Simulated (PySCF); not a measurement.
C2H5Si⁺ cation (charge +1, run as a closed-shell singlet; connectivity [CH2][Si]C, SMILES written without the charge): properties at several levels of theory

**Molecular properties.** Highest occupied level: -14.15 eV (CAM-B3LYP/def2-TZVPD, PySCF) [1]. Highest occupied level: -11.98 eV (PBE/def2-TZVPD, PySCF) [2]. Highest occupied level: -12.97 eV (PBE0/def2-TZVPD, PySCF) [2]. Orbital gap: 6.96 eV (CAM-B3LYP/def2-TZVPD, PySCF) [1]. Orbital gap: 2.59 eV (PBE/def2-TZVPD, PySCF) [2]. Orbital gap: 4.45 eV (PBE0/def2-TZVPD, PySCF) [2].

[1] gas phase, geometry PBE0-D3(BJ)/def2-TZVP. [2] gas phase, geometry TPSSh-D3(BJ)/def2-TZVP.

Each value carries the errors of the level beside it; levels differ from row to row.
